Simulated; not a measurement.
**RaSi₂ in the AlB2-type structure**

Computed with an electronic-structure code (plane waves, PAW, 600 eV cutoff): PBEsol, scalar-relativistic, no spin polarisation, Γ-centred 8×8×6 mesh, 0.05 eV Gaussian smearing; PAW files: the program's generated set soft_2.

```yaml
crystal:
  lattice:
    - [4.10970, 0.00000, 0.00000]
    - [-2.05485, 3.55910, 0.00000]
    - [0.00000, 0.00000, 5.26834]
  atoms:
    - { symbol: Ra, position: [0.00000, 0.00000, 0.00000] }
    - { symbol: Si, position: [0.33333, 0.66667, 0.50000] }
    - { symbol: Si, position: [0.66667, 0.33333, 0.50000] }
```

The start was a prototype's sites filled with these elements, not a measured cell.

Cell and atoms are those of this level's equilibrium.

The cell has space group P6/mmm (read at 0.01 Å). In it the stress is 0.03, 0.03, -0.05, 0.00, 0.00, 0.00 GPa, so the shape isn't fully relaxed, and the largest force component 0.000 eV/Å. Each change below starts from this cell, without further relaxation. Stress is in GPa, positive in compression, in the order xx, yy, zz, yz, xz, xy; energies are counted from the cell above and are free energies with the smearing's entropy, which match forces and stress in a metal.

**Question.** One atom was moved along a Cartesian axis, and these forces appeared. Which atom, and about how far?
```tsv
atom	Fx (eV/Å)	Fy	Fz
Ra1	0.000	0.099	0.000
Si2	0.000	-0.907	0.000
Si3	0.000	0.808	0.000
```

**Answer.** Atom 2 (Si) is moved by 0.08 Å along y; the energy changes by 34.9 meV per cell.

**Question.** What stress follows from an engineering strain of 1 % in yz, atoms carried along?

**Answer.** 0.03, 0.03, -0.04, -0.47, 0.00, 0.00 GPa; the energy changes by 1.1 meV per cell.
The change of the stress over the strain gives a clamped-atom stiffness of about 47 GPa for this component.
In a harmonic crystal the energy would rise by V(½Cε² − σ₀ε), with σ₀ the stress of the unstrained cell, = 1.1 meV, which matches.

No spin–orbit coupling, a notable omission for heavy elements.

Time and hardware: 3 timed runs behind this (PBEsol single point; inputs of 3 atoms) took 3.9 to 7.9 s of wall time each, on 4 threads of Arm Neoverse V2. Launch command: `dft run input.yaml --threads 4 --pin off --max-ram 4096MiB --backend cpu --events-out ev --progress --plain --runs-dir out`. The hosts were shared with other jobs. The program was a development build.
